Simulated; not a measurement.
# Ta₃Zn: how the result moves with the method

Structure: Ta₃Zn in a generated model structure, strained or displaced out of its symmetry, 4 atoms, 17.09 Å³ an atom.

```
Zn Ta
1.0
     4.27081    0.03533    0.10680
     0.03533    3.93281    0.00524
     0.10680    0.00524    4.07179
Zn Ta
1 3
Direct
  0.73944 0.65715 0.51279
  0.69255 0.17973 0.02081
  0.17032 0.67980 0.04075
  0.19531 0.20568 0.51046
```

DFT with all electrons, full-potential LAPW; PBE, scalar-relativistic, point nuclei, basis target 0.025 meV an atom. Sampling: 2×2×2 (shift 0.5, 0.5, 0.5) k-points, Fermi–Dirac smearing of 0.15 eV. No spin polarisation. This is a sparse mesh, and the values belong to it. Atoms are numbered as listed.

(1) Predict forces, stress and pressure.

(2) The same cell and mesh with Dirac core shells (Ta 2p 3d 3p 4d 4p; Zn 2p): how does the result move from the first run?

Answers

(1) 
Forces (eV/Å): Zn1 (-1.975, 1.104, 0.858); Ta2 (-0.472, -0.325, -0.375); Ta3 (1.335, 1.201, -1.926); Ta4 (1.112, -1.980, 1.442).

Pressure 5.86 GPa; stress xx yy zz yz xz xy (GPa, compression positive): 8.55 3.19 5.83 -1.27 -6.98 -4.11.

(2) The pressure goes from 5.86 to 5.90 GPa (+0.044), and the forces change by 0.001 eV/Å (r.m.s. over the atoms).

Cost: of two timed runs behind this (PBE single point; inputs of 4 atoms), the shorter took 1.8 min of wall time and the longer 2 min, on one thread (processor not recorded). Launch command: `dft run in.yaml --backend cpu --pin off --plain --threads 1 --events-out e.ndjson --runs-dir o`. The hosts were shared, so the times are rough. The program was a development build.
